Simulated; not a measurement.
Pr:
```
CELL_PARAMETERS angstrom
      3.02644     0.00000     0.00000
     -1.51322     2.62097     0.00000
      0.00000     0.00000    10.75699
ATOMIC_POSITIONS crystal
  Pr 0.00000 0.00000 0.00000
  Pr 0.00000 0.00000 0.50000
  Pr 0.33333 0.66667 0.25000
  Pr 0.66667 0.33333 0.75000
```
Starting moments (μB, in the order of the atoms Pr Pr Pr Pr): 1.9 1.9 -1.8 -1.8.

Relaxed with LDA. Special points in fractions of this cell's reciprocal vectors: Γ (0.000, 0.000, 0.000); M (0.500, 0.000, 0.000); K (0.333, 0.333, 0.000); A (0.000, 0.000, 0.500); L (0.500, 0.000, 0.500); H (0.333, 0.333, 0.500).

Task: List the band energies nearest the Fermi level at these points for DFT-LDA with PAW potentials.

Result: In eV from the Fermi level; about four levels below and three above (degenerate sets whole), none deeper than 8.9 eV; points with the same levels are listed once.

| k | below | above |
|---|---|---|
| Γ ↑ | -0.66 -0.51 -0.20 -0.05 | 0.12 0.12 0.14 0.14 |
| M ↑ | -0.90 -0.29 -0.24 0.00 | 0.01 0.05 0.11 |
| K ↑ | -0.20 -0.01 -0.01 -0.01 | 0.06 0.06 0.42 |
| A ↑ | -0.69 -0.69 -0.31 -0.31 | 0.13 0.13 0.13 0.13 |
| L ↑ | -0.51 -0.51 -0.08 -0.08 | 0.00 0.00 0.25 0.25 |
| H ↑ | -0.22 -0.22 -0.21 -0.21 | 0.06 0.06 0.49 0.49 |
| Γ ↓ | -1.07 -0.66 -0.60 -0.35 | 0.07 0.14 0.14 |
| M ↓ | -1.03 -1.03 -0.32 -0.23 -0.03 | 0.01 0.01 0.30 |
| K ↓ | -0.21 -0.19 -0.19 -0.01 | 0.10 0.13 0.13 |
| A ↓ | -0.59 -0.59 -0.44 -0.44 | 0.15 0.15 0.15 0.15 |
| L ↓ | -0.51 -0.51 -0.14 -0.14 | 0.01 0.01 0.43 0.43 |
| H ↓ | -0.55 -0.55 -0.19 -0.19 | 0.08 0.08 0.16 0.16 |

Space group P6_3/mmc (dhcp (α-La type)). Its axis ratio c/a = 3.55 departs by over 6 % from that of the usual cell of this phase: another minimum, or an error of the functional. The cell was relaxed with LDA under the symmetry of its start, which this spin order keeps; its stability against distortions is not shown here. Magnetic state: moments antiparallel between the two inequivalent kinds of site, which don't quite cancel (net 0.2 μB per cell, so strictly ferrimagnetic), chosen from 3 collinear starts compared on coarse meshes (ties went to the first, and starts can fall back to one state), not a proven ground state. The volume lies over 15 % below that of the usual cell of this phase: another minimum, or an error of the functional. Caveat: open 4f shells can settle in a state that is not the lowest. The program gave a warning on the electronic state, which may not be the lowest. No Hubbard U is applied. Spin–orbit coupling is left out wherever it is not named.

Potentials: the later of the program's two PAW sets.
